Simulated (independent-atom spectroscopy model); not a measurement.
Microprobe k-ratios of ZrBi₂

Material: ZrBi₂, density 10.321 g/cm³ (from a DFT-relaxed cell). Simulated microprobe data: single-scattering Monte Carlo (8000 tracks, Dirac elastic cross sections, Joy-Luo stopping), k-ratios against notional pure-element standards, absorption on the way out, no fluorescence or Coster-Kronig feeding. H to Be give no line.

Beam 20 keV at normal incidence, take-off angle 52.5°.

```
 line  mass share (%)  k-ratio  k / mass fraction  escaping fraction  mean depth (nm)
Zr Lα            17.9    0.174               0.97               0.67              280
Bi Mα            82.1    0.730               0.89               0.68              280
```

Run: 0.76 s of CPU time on 1 thread of Intel(R) Xeon(R) Processor @ 2.60GHz (shared host), peak memory 0.87 GiB. The time includes the standards where they had not yet been cached.
